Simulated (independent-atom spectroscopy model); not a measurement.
LaBe₁₃: neutron scattering length density

Material: LaBe₁₃, density 3.017 g/cm³ (from a DFT-relaxed cell). Computed from tabulated neutron scattering lengths and cross sections; absorption goes as the wavelength, and magnetic scattering is left out.

Wavelength 1.798 Å.

```
Scattering length density                                : 7.77 × 10⁻⁶ Å⁻²
Critical q                                               : 0.0198 Å⁻¹
Absorption coefficient                                   : 0.0644 cm⁻¹
Incoherent coefficient                                   : 0.00818 cm⁻¹
N × coherent cross section (no crystal structure)        : 0.764 cm⁻¹
1/e length, absorption and incoherent                    : 138 mm
X-ray scattering length density at Cu Kα (rₑNΣf₁, Henke) : 21.5 × 10⁻⁶ Å⁻²
```
